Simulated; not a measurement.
Na3Tl2Cl and its competing phases

These are results of DFT PBE, scalar-relativistic, plane waves, PAW, not measurements. Settings: cutoff 420 eV, Γ-centred meshes spaced at most about 0.3 Å⁻¹, and about 0.25 Å⁻¹ or finer for metals (2π included), Gaussian smearing. No spin polarisation.

The zero of energy is the elements' standard structures at the same level (Cl₂ as a molecule); no fitted shifts are applied.

All energies are static (0 K, no zero-point motion). Spin–orbit coupling, which can matter for Tl, is left out.

The competitors are the elements and 9 reference phases of this chemical system (from databases or known types, among them Na2Cl, Na2Tl, Na3Tl, NaCl, NaTl, NaTl3, TlCl, TlCl2), relaxed at the same level; other known phases may be missing.

The candidate was reached from: LaCu2Ni3 type (P6/mmm).

```yaml
crystal:
  lattice:
    - [6.46274, 0.00000, 0.00000]
    - [-3.23137, 5.59690, 0.00000]
    - [0.00000, 0.00000, 5.42773]
  atoms:
    - { symbol: Na, position: [0.50000, 0.00000, 0.50000] }
    - { symbol: Na, position: [0.00000, 0.50000, 0.50000] }
    - { symbol: Na, position: [0.50000, 0.50000, 0.50000] }
    - { symbol: Tl, position: [0.33333, 0.66667, 0.00000] }
    - { symbol: Tl, position: [0.66667, 0.33333, 0.00000] }
    - { symbol: Cl, position: [0.00000, 0.00000, 0.00000] }
```

The lowest competing mixture at this composition:

| phase | space group | source | share of atoms | ΔE_f (eV/atom) |
| --- | --- | --- | --- | --- |
| NaCl | Fm-3m (No. 225) | COD | 0.3333 | -1.848 |
| NaTl | Fd-3m (No. 227) | COD | 0.6667 | -0.119 |

Problem. What are the hull's energy here, the candidate's formation energy and its margin?

Solution. The hull lies at -0.695 eV/atom, the weighted sum of the last column. The candidate has -0.192 eV/atom, which is 0.50 eV/atom above it. The candidate matches no cell in the subsets of the Crystallography Open Database and the Materials Project at hand. A phase this far over the hull is unlikely to be made.
